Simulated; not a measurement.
Data:

SiGe3:
```yaml
crystal:
  lattice:
    - [3.96655, 0.00000, 0.00000]
    - [0.00000, 3.96655, 0.00000]
    - [0.00000, 0.00000, 5.59420]
  atoms:
    - { symbol: Si, position: [0.00000, 0.00000, 0.00000] }
    - { symbol: Ge, position: [0.50000, 0.00000, 0.24409] }
    - { symbol: Ge, position: [0.50000, 0.50000, 0.50000] }
    - { symbol: Ge, position: [0.00000, 0.50000, 0.75591] }
```

This is the PBEsol-relaxed structure. Tensor components refer to the Cartesian frame of this cell.

### Question
All from plane-wave PAW PBEsol, unless another level is named. Give the Poisson's ratio.

### Answer
0.21.

### Question
What about the highest zone-centre frequency (without LO–TO term)?

### Answer
392 cm^-1.

### Question
Give the elastic constants (relaxed ions, GPa).

### Answer
C11 = 154, C12 = 22.3, C13 = 48.5, C33 = 126, C44 = 64.9, C66 = 39.7.

Space group P-4m2. The start of the workflow was typed in or built on a structure type; neither database checked (COD, Materials Project) lists it. Its standing as an ambient phase is unchecked. The cell was relaxed with PBEsol under the symmetry of its start; of distortions, only those at the zone centre were tested.

Potentials: the earlier of the program's two PAW sets. The files were generated under PBE; for other functionals the program regenerates the frozen cores, and for LDA and PBEsol the local potential too.
